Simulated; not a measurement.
Starting cell, HfSi₂ (C49 type, space group Cmcm):

```xyz
6
Lattice="1.8251 -7.1755 0.0000 1.8251 7.1755 0.0000 0.0000 0.0000 3.6352" Properties=species:S:1:pos:R:3 pbc="T T T"
Si     1.8251    -6.3829     2.7264
Si     1.8251     6.3829     0.9088
Si     1.8251     3.5897     2.7264
Si     1.8251    -3.5897     0.9088
Hf     1.8251    -1.5033     2.7264
Hf     1.8251     1.5033     0.9088
```

In this cell atom 6 (Hf, nearest neighbour Si at 2.672 Å; its periodic images, 3.6 Å or more away, move with it) is moved by s towards the nearest neighbour, unit vector (-0.683, -0.266, -0.680); all other atoms and the cell stay fixed.

The numbers are results of PBEsol (plane waves to 420 eV, PAW, scalar-relativistic), not measurements. k mesh 11×11×10 (Γ-centred), Fermi-Dirac smearing 0.05 eV. Energies are smeared free energies. Left out: 3 of 11 points, with atoms too close for the PAW data. With partly filled bands, energies and forces of such displacements shift with the k mesh and the smearing. HfSi2 is run without spin polarisation. HfSi2 was relaxed with its symmetry unable to fall. Relaxed HfSi2 has the space group of a phase filed in the COD or a table of measured cells, and wasn't matched to it further. Spin-orbit coupling is left out, though Hf is heavy. The PAW data are the program's earlier set. ΔE is measured from the undisplaced structure. The last digit holds for this mesh only.

```csv
s (Å),ΔE (meV/cell)
-0.640,3033.9
-0.480,1625.7
-0.320,695.5
-0.160,170.0
0.000,0.0
0.160,173.2
0.320,730.4
0.480,1791.8
```

Problem. What force constant k = d²E/ds² at s = 0 does the table give?

Solution. 13 eV/Å². It is the second difference of the nearest points, corrected with the next pair.

Problem. With k = 13.23 eV/Å² from the forces, is the well harmonic out to s = 0.480 Å?

Solution. ½ks² = 1524 meV/cell against the computed 1792 meV/cell, so the well is stiffer than harmonic there.

(A displaced cell: forces are minus the slopes of the energy, force constants its curvatures, and phonons follow from these.)
